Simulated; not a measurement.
Mg$_{3}$Sb$_{2}$:
```xyz
5
Lattice="4.5681 0.0000 0.0000 -2.2840 3.9561 0.0000 0.0000 0.0000 7.2433" Properties=species:S:1:pos:R:3 pbc="T T T"
Sb     0.0000     2.6374     1.6567
Sb     2.2840     1.3187     5.5866
Mg     0.0000     0.0000     0.0000
Mg     0.0000     2.6374     4.5897
Mg     2.2840     1.3187     2.6536
```

Relaxed with r²SCAN. Special points in fractions of this cell's reciprocal vectors: Γ (0.000, 0.000, 0.000); M (0.500, 0.000, 0.000); K (0.333, 0.333, 0.000); A (0.000, 0.000, 0.500); L (0.500, 0.000, 0.500); H (0.333, 0.333, 0.500).

Question: List the band energies nearest the valence-band maximum at these points for plane-wave PAW r²SCAN.

Answer: In eV from the valence-band maximum; about four levels below and three above (degenerate sets whole), none deeper than 8.9 eV; points with the same levels are listed once.

```json
[
 {"k": "Γ", "below": "-1.15 -1.15 -0.41 -0.41 0.00", "above": "1.80 1.81 3.45 3.45"},
 {"k": "M", "below": "-3.30 -2.37 -2.18 -0.95", "above": "0.83 2.46 2.48"},
 {"k": "K", "below": "-3.63 -3.63 -2.61 -2.60 -2.60", "above": "0.60 4.64 4.77 4.77"},
 {"k": "A", "below": "-0.83 -0.83 -0.76 -0.76", "above": "2.31 2.49 3.10 3.10"},
 {"k": "L", "below": "-1.90 -1.72 -1.68 -1.56", "above": "0.91 1.69 2.19"},
 {"k": "H", "below": "-4.02 -3.44 -1.03 -1.03", "above": "2.25 2.25 2.89"}
]
```

Space group P-3m1 (La2O3 or Ni2Al3 type). The r²SCAN relaxation kept the symmetry of its start. Spin–orbit coupling is left out wherever it is not named.

Potentials: the later of the program's two PAW sets.
